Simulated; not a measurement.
**Data sheet: CdSe (DFT)**

CdSe:
```cif
data_CdSe
_chemical_formula_sum 'Cd1 Se1'
_space_group_name_H-M_alt 'P 1'
_space_group_IT_number 1
_cell_length_a 4.05675
_cell_length_b 4.05675
_cell_length_c 4.05675
_cell_angle_alpha 60.000
_cell_angle_beta 60.000
_cell_angle_gamma 60.000
loop_
_space_group_symop_operation_xyz
  'x, y, z'
loop_
_atom_site_label
_atom_site_type_symbol
_atom_site_fract_x
_atom_site_fract_y
_atom_site_fract_z
_atom_site_occupancy
Cd1 Cd 0.00000 0.00000 0.00000 1
Se1 Se 0.50000 0.50000 0.50000 1
```

Space group Fm-3m (No. 225), rock salt; conventional cell a = b = c = 5.7371 Å, α = β = γ = 90.00°.

Method: the unnamed program at the PBE level (PAW). Structure relaxed to zero pressure with the same functional. Other levels are named where they apply.

### Cell and energy

```json
{
  "volume_per_atom": "23.60 Å³",
  "density": "6.73 g/cm³",
  "Formation energy from the elements (no fitted shifts)": "-0.48 eV/atom"
}
```

### Electronic structure

```json
{
 "electronic_character": "metallic (no gap)",
 "Density of states at the Fermi level": "0.20 states/eV per atom (mean over ±0.08 eV)",
 "Gap with spin–orbit coupling": "none (metallic)",
 "Z2 indices of the occupied bands with spin–orbit coupling": "0;(000)"
}
```

### Mechanics

```json
{
  "Bulk modulus (Birch–Murnaghan fit)": "60.1 GPa",
  "Pressure derivative B′": "4.8",
  "Elastic constants (relaxed ions, GPa)": "C11 = 103, C12 = 38.8, C44 = 25.3",
  "mechanical_stability": "stable (all eigenvalues of C positive)",
  "hill_bulk_and_shear_moduli": "60.1 and 27.8 GPa",
  "Young's modulus": "72.2 GPa",
  "Poisson's ratio": "0.30",
  "debye_temperature_from_the_elastic_constants": "235 K"
}
```

### Phonons

```json
{
 "highest_zone_centre_frequency": "82 cm⁻¹",
 "zone_centre_stability": "no imaginary mode at Γ"
}
```

### Charges

```json
{
  "bader_charges": "Cd +0.79, Se -0.79 e"
}
```

This is a known high-pressure phase of the composition, computed here at zero pressure and temperature. Symmetry was held in the PBE relaxation. As this level gives no gap, shear constants depend on the k-mesh and smearing (Fermi–Dirac, 0.1 eV here). As this level gives no gap, phonon frequencies hold no LO–TO term and depend on the k-mesh and smearing (Fermi–Dirac, 0.1 eV here). The references are the lowest solids computed at this level, not always the standard phases. Spin–orbit coupling is left out wherever it is not named.

Potentials: the later of the program's two PAW sets.
